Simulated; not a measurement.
# Relaxing AcP in the CsCl-type structure

Method: PBEsol, scalar-relativistic; no spin polarisation; PAW, 600 eV, 8×8×8 k-mesh, Gaussian smearing of 0.05 eV. The datasets are the program's generated set soft_2.

This is a trial structure made by placing the elements on a prototype's sites, so it needn't be the stable form.

Starting cell:

```
CELL_PARAMETERS angstrom
3.84159 0.00000 0.00000
0.00000 3.84159 0.00000
0.00000 0.00000 3.84159
ATOMIC_POSITIONS crystal
Ac 0.00000 0.00000 0.00000
P 0.50000 0.50000 0.50000
```

The first steps of the search for zero pressure:

| run | level | k-mesh | kind | V (Å³/atom) | P (GPa) | gap on the mesh (eV) |
| --- | --- | --- | --- | --- | --- | --- |
| 1 | PBEsol | 8×8×8 | fixed cell | 28.35 | -6.0 | metal |
| 2 | PBEsol | 8×8×8 | fixed cell | 27.21 | -3.9 | metal |

Question: At which volume does PBEsol reach zero pressure?

Answer: 25.61 Å³/atom, about 9.6 % under the start.

The steps that followed:

| run | level | k-mesh | kind | V (Å³/atom) | P (GPa) | E − E(final) (meV/atom) | gap on the mesh (eV) |
| --- | --- | --- | --- | --- | --- | --- | --- |
| 3 | PBEsol | 8×8×8 | fixed cell | 25.85 | -0.7 | 0.5 | metal |
| 4 | PBEsol | 8×8×8 | fixed cell | 25.61 | 0.0 | 0.0 | metal |

Cell and atoms are those of this level's equilibrium.

The final structure (symmetry read at 0.01 Å). Symmetry: Pm-3m, No. 221, cubic system. The conventional cell has a = 3.714 Å, b = 3.714 Å, c = 3.714 Å, α = 90.00°, β = 90.00°, γ = 90.00°. Ac (site symmetry m-3m) has 8 P at 3.22 Å as nearest neighbours. P (site symmetry m-3m) has 8 Ac at 3.22 Å as nearest neighbours. (Neighbours are counted to 15 % beyond the shortest distance.)

- At the final geometry the gap, band path included, is zero (metallic).
- The equation of state gives B0 = 72 GPa and B0′ = 3.6.
- Against the elements' standard states, run alike and uncorrected, the formation energy is -1.15 eV/atom.

**Reading the result.**

Formal charges Ac³⁺, P³⁻ balance and leave closed shells on every ion, yet the run finds no gap: the anions' valence bands overlap the cations' empty bands by 0.5 eV on the mesh. A better functional would shrink the overlap, but with one this large it would likely leave a semimetal or metal.

Scalar-relativistic only: spin–orbit splittings of the heavy atoms' levels are missing.

Timing: 9 of the runs behind this (PBEsol single point; inputs of 2 atoms) took 0.94 to 3 s of wall time each (median 1.2 s), on 4 threads (processor not recorded). The program was a development build.
